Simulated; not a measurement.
Data:

TiO2:
Space group C2/m (No. 12); a = 12.161 Å, b = 3.730 Å, c = 6.535 Å, α = γ = 90.00°, β = 106.95°

```
atom  site  symmetry       x       y       z
----  ----  --------  ------  ------  ------
Ti      4i         m  0.1950  0.0000  0.2836
Ti      4i         m  0.1009  0.0000  0.7085
O       4i         m  0.0583  0.0000  0.3700
O       4i         m  0.3617  0.0000  0.2949
O       4i         m  0.1337  0.0000  0.0034
O       4i         m  0.2638  0.0000  0.6518
```
(The calculation used a cell of 12 atoms; values per cell refer to that cell.)

This is the PBEsol-relaxed structure.

Task: All from the unnamed program at the PBEsol level (PAW), unless another level is named. Give the electron effective mass.

Result: 0.98, 2.7, 8.3 mₑ (principal values).

Task: Give the band gap.

Result: 2.81 eV (indirect).

Task: And the formation energy from the elements (no fitted shifts)?

Result: -3.08 eV/atom.

Task: Give the hole effective mass.

Result: 2.2, 4.1, 10 mₑ (principal values).

Task: What about the conduction-band minimum?

Result: at Γ.

The first step of the workflow began from a Materials Project structure, measured or hypothetical; the Crystallography Open Database copy checked does not list it. It is not the phase usual at ambient conditions (space group No. 61, 136, 141). The cell was relaxed with PBEsol under the symmetry of its start; whether a distortion lowers the energy is not shown. The run is not spin-polarised. The references are the lowest solids computed at this level, not always the standard phases (solids in place of the gases).

Potentials: the earlier of the program's two PAW sets. The files were generated under PBE; for other functionals the program regenerates the frozen cores, and for LDA and PBEsol the local potential too.
